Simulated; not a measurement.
Relaxed candidate structures of CrAgS₂:

A. R3m, hexagonal axes (No. 160), hR4; a = 3.0684 Å, b = 3.0684 Å, c = 22.6130 Å, α = 90.00°, β = 90.00°, γ = 120.00°; Cr 3a (0.000, 0.000, 0.999); Ag 3a (0.000, 0.000, 0.161); S 3a (0.000, 0.000, 0.731); S 3a (0.000, 0.000, 0.270); non-magnetic (run without spin)

B. R3m, hexagonal axes (No. 160), hR4; a = 3.4755 Å, b = 3.4755 Å, c = 19.9963 Å, α = 90.00°, β = 90.00°, γ = 120.00°; Cr 3a (0.000, 0.000, 0.001); Ag 3a (0.000, 0.000, 0.154); S 3a (0.000, 0.000, 0.734); S 3a (0.000, 0.000, 0.273); ferromagnetic

Question: Order them by energy per atom (lowest first) at the level PBEsol (plane waves to 420 eV, PAW, scalar-relativistic).

Answer: B (reference, the lowest among the structures calculated here), A (+0.13 eV/atom)

Question: Which candidates are metallic at this level, and what gaps do the others have?

Answer: No gap: A. B: 0.49 eV; its edges lie in opposite spin channels (no spin-orbit coupling).

1 run with a doubtful electronic state, a coarser numerical grid, an end not at rest or a source that can't be used is left out. Each run could gain symmetry but not lose that of its start, so entries can be saddle points. B comes from a database structure. A is the same structure relaxed again with spin switched off: a hypothetical non-magnetic state, not another known phase. Energies are at zero temperature and pressure, without zero-point motion. Spin states reached: non-magnetic, ferromagnetic; non-magnetic ones ran without spin or lost their moments; spin orders were not searched systematically.
